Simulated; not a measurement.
Sb:
```xyz
2
Lattice="2.1613 1.2478 3.6816 -2.1613 1.2478 3.6816 0.0000 -2.4956 3.6816" Properties=species:S:1:pos:R:3 pbc="T T T"
Sb     0.0000     0.0000     2.6082
Sb     0.0000     0.0000     8.4365
```

Relaxed with PBE+D3(BJ). Special points in fractions of this cell's reciprocal vectors: Γ (0.000, 0.000, 0.000); T (0.500, 0.500, 0.500); H2 (0.757, 0.243, 0.500); H0 (0.500, -0.243, 0.243); L (0.500, 0.000, 0.000); S0 (0.372, -0.372, 0.000); S2 (0.628, 0.000, 0.372); F (0.500, 0.000, 0.500).

Problem. List the band energies nearest the Fermi level at these points for plane-wave PAW PBE+D3(BJ).

Solution. In eV from the Fermi level; about four levels below and three above (degenerate sets whole), none deeper than 8.9 eV; points with the same levels are listed once.

```csv
k,below,above
Γ,-4.66 -1.93 -1.77 -1.77,2.41 2.88 2.88
T,-1.20 -1.20 -0.37 -0.01 -0.01,0.97 7.41 9.12 9.12
H2,-4.97 -4.89 -0.52,0.64 4.76 4.80
L,-1.70 -1.54 -0.28 -0.10,0.27 0.32 7.97
S0,-5.31 -3.15 -2.85,2.92 3.43 4.10
F,-7.82 -5.53 -3.73 -3.67,1.68 5.11 5.52
```

Space group R-3m (A7 (α-As type)). The PBE+D3(BJ) relaxation kept the symmetry of its start. The Fermi level of a semimetal is unsure by some 0.05 eV on such meshes. Scalar-relativistic: spin–orbit coupling is off unless named, which matters more the heavier the elements.

Potentials: the later of the program's two PAW sets.
